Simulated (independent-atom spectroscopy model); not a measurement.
**X-ray reflectivity of TiSi₂ / Be / SrTiO₃**

Model calculation of the specular X-ray reflectivity by Parratt recursion with Névot-Croce roughness and Henke factors; no beam divergence or background; θ is the grazing angle of incidence, not 2θ. Photon energy 17479.3 eV; layers from the top.

| layer | density (g/cm³) | thickness (nm) | roughness of its top (nm) |
| --- | --- | --- | --- |
| TiSi₂ | 3.63 | 4.96 | 0.45 |
| Be | 1.85 | 14.7 | 0.94 |
| SrTiO₃ | 5.12 | substrate | 0.24 |

| θ (°) | log₁₀ R |
| --- | --- |
| 0.07 | -0.01 |
| 0.09 | -0.02 |
| 0.11 | -0.11 |
| 0.13 | -0.07 |
| 0.15 | -0.44 |
| 0.17 | -1.71 |
| 0.19 | -1.76 |
| 0.21 | -1.30 |
| 0.23 | -1.37 |
| 0.25 | -1.74 |
| 0.27 | -2.63 |
| 0.29 | -2.90 |
| 0.31 | -2.31 |
| 0.33 | -2.28 |
| 0.35 | -2.60 |
| 0.37 | -3.52 |
| 0.39 | -3.73 |
| 0.41 | -3.05 |
| 0.43 | -3.01 |
| 0.45 | -3.40 |
| 0.47 | -4.81 |
| 0.49 | -3.74 |
| 0.51 | -3.30 |
| 0.53 | -3.30 |
| 0.55 | -3.65 |
| 0.57 | -4.93 |
| 0.59 | -4.23 |
| 0.61 | -3.67 |
| 0.63 | -3.60 |
| 0.65 | -3.87 |
| 0.67 | -4.72 |
| 0.69 | -4.98 |
| 0.71 | -4.15 |
| 0.73 | -4.00 |
| 0.75 | -4.20 |
| 0.77 | -4.89 |
| 0.79 | -5.35 |
| 0.81 | -4.51 |
| 0.83 | -4.33 |
| 0.85 | -4.49 |
| 0.87 | -5.10 |
| 0.89 | -5.64 |
| 0.91 | -4.82 |
| 0.93 | -4.60 |
| 0.95 | -4.72 |
| 0.97 | -5.22 |
| 0.99 | -5.94 |
| 1.01 | -5.16 |
| 1.03 | -4.88 |
| 1.05 | -4.95 |
| 1.07 | -5.35 |
| 1.09 | -6.02 |
| 1.11 | -5.48 |
| 1.13 | -5.17 |
| 1.15 | -5.19 |
| 1.17 | -5.50 |
| 1.19 | -6.06 |
| 1.21 | -5.77 |
| 1.23 | -5.45 |
| 1.25 | -5.42 |

The reflectivity stays below one half from 0.15° on. Away from its ends the grid shows 12 minima deeper than 0.02 in log₁₀ R, and log₁₀ R is -5.4 at 1.25°.
